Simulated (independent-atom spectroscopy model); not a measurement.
# K₂MoO₄: ion backscattering

Material: K₂MoO₄, density 3.103 g/cm³ (from a cell in the Crystallography Open Database). Calculated for a thin film: kinematic factor at the mean atomic weight, Rutherford cross section in the laboratory frame with L'Ecuyer screening, area = atoms × cross section. Energy loss, isotope splitting and nuclear resonances are left out, resolution is ideal, and atoms about as light as the ion give no peak.

Conditions: 3 MeV ⁷Li ions, scattering angle 165°.

```tsv
energy (keV)	assignment	relative intensity	kinematic factor	cross section (b/sr)
471	O	9.8	0.1570	0.0567
1470	K	39.0	0.4900	0.453
2249	Mo	100.0	0.7497	2.32
```

Q: How do the shares of the listed intensity compare with the atomic fractions?

A: Mo: 67.2 % of the intensity, 14.3 % of the atoms; K: 26.2 % of the intensity, 28.6 % of the atoms; O: 6.6 % of the intensity, 57.1 % of the atoms. The Rutherford cross section grows roughly as Z².
